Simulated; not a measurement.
BAs (zinc blende, F-43m) at seven volumes, DFT-PBEsol with PAW potentials, scaled uniformly. One row is withheld.

```csv
V (Å³/atom),P (GPa),gap on the k-mesh (eV)
12.328,16.02,0.98
12.735,?,?
13.141,4.54,1.05
13.547,-0.01,1.08
13.954,-3.91,1.11
14.360,-7.26,1.14
14.767,-10.13,1.16
```

Task: Fit the shown pressures and predict the withheld one.

Result: Third-order Birch–Murnaghan: P = (3/2)B₀(x^(7/2) − x^(5/2))[1 + (3/4)(B′ − 4)(x − 1)] with x = (V₀/V)^(2/3). Least squares on the six rows gives V₀ = 13.546 Å³/atom, B₀ = 140.1 GPa, B′ = 4.09. At V = 12.735, x = 1.0420 and P = 9.81 GPa. The run itself gave 9.84 GPa.

Task: Do the same for the gap.

Result: A parabola in y = ln(V/V₀), fitted to the six rows, gives 1.02 eV at y = -0.0617. The gaps' two decimals are too few to fix its curvature. The run gave 1.02 eV.

Symmetry was held in the PBEsol relaxation. Spin–orbit coupling is left out wherever it is not named.

Potentials: the earlier of the program's two PAW sets. The files were generated under PBE; for other functionals the program regenerates the frozen cores, and for LDA and PBEsol the local potential too.
